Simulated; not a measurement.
Simulated powder pattern, Mo Kα, λ = 0.71073 Å (kinematic, ideal powder, no thermal factors, no anomalous dispersion; the 30 strongest lines at most, above 1 %, up to 2θ = 45°):

| 2θ (°) | I/Imax (%) |
|---|---|
| 10.40 | 38 |
| 14.72 | 100 |
| 18.05 | 31 |
| 20.88 | 32 |
| 23.37 | 23 |
| 25.64 | 46 |
| 29.69 | 22 |
| 31.54 | 13 |
| 33.29 | 21 |
| 34.97 | 13 |
| 36.58 | 7.3 |
| 38.13 | 6.1 |
| 39.63 | 24 |
| 42.49 | 3.3 |
| 43.86 | 7.9 |

The pattern belongs to a structure relaxed with the unnamed program at the HSE06 level (PAW).

The compound is TiPbO3.

Task: Give the crystal system and the lattice parameters.

Result: cubic, Pm-3m; a = 3.923 Å.

This is a known high-temperature phase of the composition, computed here at zero pressure and temperature. The cell was relaxed with HSE06 under the symmetry of its start; its stability against distortions is not shown here. No spin polarisation was allowed. Scalar-relativistic: spin–orbit coupling is off unless named, which matters more the heavier the elements.

Potentials: the earlier of the program's two PAW sets.
